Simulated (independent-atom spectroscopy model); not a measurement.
## PrYAl₆: ion backscattering

Material: PrYAl₆, density 3.954 g/cm³ (from a DFT-relaxed cell). Calculated for a thin film: kinematic factor at the mean atomic weight, Rutherford cross section in the laboratory frame with L'Ecuyer screening, area = atoms × cross section. Energy loss, isotope splitting and nuclear resonances are left out, resolution is ideal, and atoms about as light as the ion give no peak.

Conditions: 1.5 MeV ⁴He ions, scattering angle 170°.

```csv
energy (keV),assignment,relative intensity,kinematic factor,cross section (b/sr)
829,Al,28.3,0.5525,0.378
1254,Y,43.9,0.8362,3.51
1340,Pr,100.0,0.8933,8.00
```
